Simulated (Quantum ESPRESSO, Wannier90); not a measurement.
**Wannier functions of CsICl₂ (R-3m)**

Structure: Materials Project mp-22990, symmetrised, not relaxed again. COD (Crystallography Open Database) has an entry of this formula and space group (matched by these alone). Method: PBEsol plane waves in Quantum ESPRESSO 7.5 (PseudoDojo norm-conserving files, 56 Ry, spinors with spin-orbit coupling), Bloch states on a 6×6×6 mesh through Γ, Wannier90 4.0.1. Density: 6×6×6 mesh, cold smearing 0.01 Ry.

On the energy scale of pw.x, whose zero is arbitrary, the valence-band maximum lies at 2.88 eV.

Input w.win:

```
num_bands = 2
num_wann = 2
exclude_bands = 1-6,9-52
spinors = true
num_iter = 1000
conv_tol = 1.0e-6
conv_window = 4
write_hr = true
write_u_matrices = true
auto_projections = true
begin unit_cell_cart
ang
    3.1837249010    1.8381244286    4.1458630000
   -3.1837249010    1.8381244286    4.1458630000
    0.0000000000   -3.6762488572    4.1458630000
end unit_cell_cart
begin atoms_frac
Cs   0.0000000000  0.0000000000  0.0000000000
I    0.5000000000  0.5000000000  0.5000000000
Cl  -0.2944470000 -0.2944470000 -0.2944470000
Cl   0.2944470000  0.2944470000  0.2944470000
end atoms_frac
mp_grid = 6 6 6
begin kpoints
0.0000000000 0.0000000000 0.0000000000
0.0000000000 0.0000000000 0.1666666667
0.0000000000 0.0000000000 0.3333333333
... (213 more lines: the 6x6x6 mesh through Gamma)
end kpoints
```

Input of pw2wannier90.x that gives the overlap and projection files (equivalent; here they were cut from one run over all bands):

```
&inputpp
  outdir = './out'
  prefix = 'pwscf'
  seedname = 'w'
  write_amn = .true.
  write_mmn = .true.
  atom_proj = .true.
  atom_proj_exclude = 1 2 3 4 5 6 7 8 9 10 13 14 15 16 17 18 19 20 21 22 23 24 25 26 27 28 29 30 31 32 33 34
/
```

Output w.wout (banner and timings cut):

```
                                    ------
                                    SYSTEM
                                    ------

                              Lattice Vectors (Ang)
                    a_1     3.183725   1.838124   4.145863
                    a_2    -3.183725   1.838124   4.145863
                    a_3     0.000000  -3.676249   4.145863

                   Unit Cell Volume:     145.57159  (Ang^3)

                        Reciprocal-Space Vectors (Ang^-1)
                    b_1     0.986766   0.569710   0.505177
                    b_2    -0.986766   0.569710   0.505177
                    b_3     0.000000  -1.139420   0.505177

 *----------------------------------------------------------------------------*
 |   Site       Fractional Coordinate          Cartesian Coordinate (Ang)     |
 +----------------------------------------------------------------------------+
 | cs   1   0.00000   0.00000   0.00000   |    0.00000   0.00000   0.00000    |
 | i    1   0.50000   0.50000   0.50000   |    0.00000   0.00000   6.21879    |
 | cl   1  -0.29445  -0.29445  -0.29445   |    0.00000   0.00000  -3.66221    |
 | cl   2   0.29445   0.29445   0.29445   |    0.00000   0.00000   3.66221    |
 *----------------------------------------------------------------------------*
                                ------------
                                K-POINT GRID
                                ------------

             Grid size =  6 x  6 x  6      Total points =  216

 *---------------------------------- MAIN ------------------------------------*
 |  Number of Wannier Functions               :                 2             |
 |  Number of Objective Wannier Functions     :                 2             |
 |  Number of input Bloch states              :                 2             |
 |  Output verbosity (1=low, 5=high)          :                 1             |
 |  Timing Level (1=low, 5=high)              :                 1             |
 |  Optimisation (0=memory, 3=speed)          :                 3             |
 |  Length Unit                               :               Ang             |
 |  Post-processing setup (write *.nnkp)      :                 F             |
 |  Using Gamma-only branch of algorithms     :                 F             |
 *----------------------------------------------------------------------------*
 *------------------------------- WANNIERISE ---------------------------------*
 |  Total number of iterations                :              1000             |
 |  Number of CG steps before reset           :                 5             |
 |  Trial step length for line search         :             2.000             |
 |  Convergence tolerence                     :         0.100E-05             |
 |  Convergence window                        :                 4             |
 |  Iterations between writing output         :                 1             |
 |  Iterations between backing up to disk     :               100             |
 |  Write r^2_nm to file                      :                 F             |
 |  Write xyz WF centres to file              :                 F             |
 |  Write on-site energies <0n|H|0n> to file  :                 F             |
 |  Use guiding centre to control phases      :                 F             |
 |  Use phases for initial projections        :                 F             |
 *----------------------------------------------------------------------------*
 *-------------------------------- PLOTTING ----------------------------------*
 |  Plotting Hamiltonian in WF basis          :                 T             |
 *----------------------------------------------------------------------------*

 *---------------------------------- K-MESH ----------------------------------*
 +----------------------------------------------------------------------------+
 |                    Distance to Nearest-Neighbour Shells                    |
 |                    ------------------------------------                    |
 |          Shell             Distance (Ang^-1)          Multiplicity         |
 |          -----             -----------------          ------------         |
 |             1                   0.207731                      6            |
 |             2                   0.252589                      2            |
 |             3                   0.253809                      6            |
 |             4                   0.328922                      6            |
 |             5                   0.386636                      6            |
 |             6                   0.389027                      6            |
 |             7                   0.414718                     12            |
 |             8                   0.415462                      6            |
       ... (lines left out)
 +----------------------------------------------------------------------------+
 | The b-vectors are chosen automatically                                     |
 | The following shells are used:                       1,  2                 |
 +----------------------------------------------------------------------------+
 |                        Shell   # Nearest-Neighbours                        |
 |                        -----   --------------------                        |
 |                          1               6                                 |
 |                          2               2                                 |
 +----------------------------------------------------------------------------+
 | Completeness relation is fully satisfied [Eq. (B1), PRB 56, 12847 (1997)]  |
 +----------------------------------------------------------------------------+
 |                  b_k Vectors (Ang^-1) and Weights (Ang^2)                  |
 |                  ----------------------------------------                  |
 |            No.         b_k(x)      b_k(y)      b_k(z)        w_b           |
 |            ---        --------------------------------     --------        |
 |             1         0.000000   -0.189903    0.084196     9.243019        |
 |             2        -0.164461    0.094952    0.084196     9.243019        |
 |             3         0.164461    0.094952    0.084196     9.243019        |
 |             4         0.000000    0.189903   -0.084196     9.243019        |
 |             5         0.164461   -0.094952   -0.084196     9.243019        |
 |             6        -0.164461   -0.094952   -0.084196     9.243019        |
 |             7         0.000000    0.000000    0.252589     4.755864        |
 |             8         0.000000    0.000000   -0.252589     4.755864        |
 +----------------------------------------------------------------------------+
 |                           b_k Directions (Ang^-1)                          |
 |                           -----------------------                          |
 |            No.           x           y           z                         |
 |            ---        --------------------------------                     |
 |             1         0.000000   -0.189903    0.084196                     |
 |             2        -0.164461    0.094952    0.084196                     |
 |             3         0.164461    0.094952    0.084196                     |
 |             4         0.000000    0.000000    0.252589                     |
 +----------------------------------------------------------------------------+

 Starting a new Wannier90 calculation ...

 Reading overlaps from w.mmn

 Reading projections from w.amn

 *------------------------------- WANNIERISE ---------------------------------*
 +--------------------------------------------------------------------+<-- CONV
 | Iter  Delta Spread     RMS Gradient      Spread (Ang^2)            |<-- CONV
 +--------------------------------------------------------------------+<-- CONV

 ------------------------------------------------------------------------------
 Initial State
  WF centre and spread    1  (  0.000000,  0.000000,  6.218794 )     2.99288346
  WF centre and spread    2  (  0.000000, -0.000000,  6.218794 )     2.99288346
  Sum of centres and spreads (  0.000000,  0.000000, 12.437589 )     5.98576692

      0     0.599E+01     0.0000000000        5.9857668925  <-- CONV
        O_D=      0.0000001 O_OD=      0.0000009 O_TOT=      5.9857669 <-- SPRD
 ------------------------------------------------------------------------------
      1    -0.329E-06     0.0005680764        5.9857665638  <-- CONV
        O_D=      0.0000001 O_OD=      0.0000005 O_TOT=      5.9857666 <-- SPRD
      2    -0.339E-07     0.0001460525        5.9857665299  <-- CONV
        O_D=      0.0000001 O_OD=      0.0000005 O_TOT=      5.9857665 <-- SPRD
      3    -0.916E-09     0.0000354923        5.9857665290  <-- CONV
        O_D=      0.0000001 O_OD=      0.0000005 O_TOT=      5.9857665 <-- SPRD
      4    -0.290E-09     0.0000193473        5.9857665287  <-- CONV
        O_D=      0.0000001 O_OD=      0.0000005 O_TOT=      5.9857665 <-- SPRD
             <<<     Delta < 1.000E-06  over  4 iterations     >>>
             <<< Wannierisation convergence criteria satisfied >>>
 Final State
  WF centre and spread    1  (  0.000000,  0.000000,  6.218794 )     2.99288328
  WF centre and spread    2  (  0.000000, -0.000000,  6.218794 )     2.99288328
  Sum of centres and spreads (  0.000000,  0.000000, 12.437589 )     5.98576656

         Spreads (Ang^2)       Omega I      =     5.985765931
        ================       Omega D      =     0.000000098
                               Omega OD     =     0.000000500
    Final Spread (Ang^2)       Omega Total  =     5.985766529
```
